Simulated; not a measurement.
Relaxed-ion elastic tensor of AgI (rock salt, Fm-3m) in GPa (Voigt order), plane-wave PAW PBEsol; density 7.27 g/cm³, 26.80 Å³ per atom.

```
      1     2     3     4     5     6
-  ----  ----  ----  ----  ----  ----
1  74.0  33.5  33.5   0.0   0.0   0.0
2  33.5  74.0  33.5   0.0   0.0   0.0
3  33.5  33.5  74.0   0.0   0.0   0.0
4   0.0   0.0   0.0  10.9   0.0   0.0
5   0.0   0.0   0.0   0.0  10.9   0.0
6   0.0   0.0   0.0   0.0   0.0  10.9
```

Task: Is the crystal mechanically stable?

Result: Yes: the smallest eigenvalue of C is 10.9 GPa.

Task: Work out the Voigt, Reuss and Hill averages.

Result: K_V = 47.0, K_R = 47.0, K_H = 47.0; G_V = 14.6, G_R = 13.3, G_H = 14.0 GPa.

Task: Give Young's modulus, Poisson's ratio, Pugh's ratio and the universal anisotropy index.

Result: E = 9KG/(3K + G) = 38.2 GPa; ν = 0.36; K/G = 3.36 (ductile by the Pugh limit of 1.75); A_U = 5G_V/G_R + K_V/K_R − 6 = 0.48.

Task: Estimate the sound speeds and the Debye temperature.

Result: v_l = √((K + 4G/3)/ρ) = 3000 m/s, v_t = √(G/ρ) = 1390 m/s, mean 1560 m/s; Θ = (h/k)(3n/4πV)^(1/3) v_m = 155 K.

Task: Give the Zener ratio and Young's modulus along [100], [110] and [111].

Result: A = 2C44/(C11 − C12) = 0.54; 1/E = S11 − 2(S11 − S12 − S44/2)Γ with Γ = 0, 1/4, 1/3 gives 53.2, 33.9, 30.3 GPa.

This is a known high-pressure phase of the composition, computed here at zero pressure and temperature. The PBEsol relaxation kept the symmetry of its start; its stability against distortions is not shown here. No spin polarisation was allowed. Scalar-relativistic: spin–orbit coupling is off unless named, which matters more the heavier the elements.

Potentials: the earlier of the program's two PAW sets. The files were generated under PBE; for other functionals the program regenerates the frozen cores, and for LDA and PBEsol the local potential too.
